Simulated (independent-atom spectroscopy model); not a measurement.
**Photoelectron survey of BaAlGe**

Material: BaAlGe, density 4.587 g/cm³ (from a DFT-relaxed cell). Peak areas are calculated for a homogeneous solid (computed cross sections, dipole angular factors, TPP-2M paths, tabulated binding energies of the elements, no chemical shifts). The TPP-2M gap parameter is set to 0, which shortens the paths if the solid is an insulator. Listed are full shells bound by more than 14 eV, with kinetic energy above 150 eV and area above 1 % of the strongest (a doublet is listed only if both partners pass the cuts on binding and kinetic energy, and then whole if its stronger partner passes 1 %); Auger lines and the 2s levels of N, O and F are left out, and shallow levels are bands in real solids.

Conditions: photon energy 1486.7 eV, 54.7° between source and analyser.

Peaks as binding energy (eV) (assignment, relative intensity): 14.8 (Ba 5p3/2, 2.8), 17.0 (Ba 5p1/2, 1.4), 29.2 (Ge 3d5/2, 5.7), 29.8 (Ge 3d3/2, 3.9), 30.3 (Ba 5s, 1.4), 72.6 (Al 2p, 3.6), 89.9 (Ba 4d5/2, 22.9), 92.6 (Ba 4d3/2, 15.9), 117.8 (Al 2s, 4.9), 120.8 (Ge 3p3/2, 15.6), 124.9 (Ge 3p1/2, 8.1), 178.6 (Ba 4p3/2, 17.2), 180.1 (Ge 3s, 7.8), 192.0 (Ba 4p1/2, 8.3), 253.5 (Ba 4s, 6.8), 780.5 (Ba 3d5/2, 100.0), 795.7 (Ba 3d3/2, 68.0), 1063.0 (Ba 3p3/2, 32.6), 1137.0 (Ba 3p1/2, 13.1), 1217.0 (Ge 2p3/2, 48.0), 1248.1 (Ge 2p1/2, 22.9), 1293.0 (Ba 3s, 6.4).
